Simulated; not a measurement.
**NaTe₂ and its competing phases**

Method: DFT PBE, scalar-relativistic, plane waves, PAW. All cells share a 420 eV cutoff and Γ-centred k meshes spaced at most about 0.3 Å⁻¹ (about 0.25 or finer for metals, 2π included). No spin polarisation.

Formation energies are uncorrected and refer to the elements' standard structures at the same level.

All energies are static (0 K, no zero-point motion). Spin–orbit coupling, which can matter for Te, is left out. The reference form of Te is held partly by dispersion forces, which this level lacks.

The competitors are the elements and 2 reference phases of this chemical system (from databases or known types: Na2Te, NaTe3), relaxed at the same level; other known phases may be missing.

The candidate was reached from: ErPt2 type (Fd-3m) distorted into a subgroup.

```cif
data_structure
_symmetry_space_group_name_H-M 'R3m:H'
_symmetry_Int_Tables_number 160
_cell_length_a 6.5784
_cell_length_b 6.5784
_cell_length_c 16.5604
_cell_angle_alpha 90.000
_cell_angle_beta 90.000
_cell_angle_gamma 120.000
_cell_volume 620.64
loop_
_atom_site_label
_atom_site_type_symbol
_atom_site_symmetry_multiplicity
_atom_site_Wyckoff_symbol
_atom_site_fract_x
_atom_site_fract_y
_atom_site_fract_z
_atom_site_occupancy
Na1 Na 3 a 0.33333 0.66667 0.19564 1
Na2 Na 3 a 0.00000 0.00000 0.29218 1
Te1 Te 9 b 0.33082 0.16541 0.02455 1
Te2 Te 3 a 0.66667 0.33333 0.18853 1
```

Question: Where does it stand against these competitors?

Answer: Not stable. Its formation energy is -0.222 eV/atom. The lowest competing mixture at this composition is this:

```
phase      space group             source  share of atoms  ΔE_f (eV/atom)
Na2Te  Fm-3m (No. 225)                COD          0.2000          -0.940
NaTe3  P-3c1 (No. 165)  Materials Project          0.8000          -0.389
```

The mixture lies at -0.499 eV/atom, and the candidate lies 0.28 eV/atom above it. The candidate matches no cell in the subsets of the Crystallography Open Database and the Materials Project at hand. A phase this far over the hull is unlikely to be made.
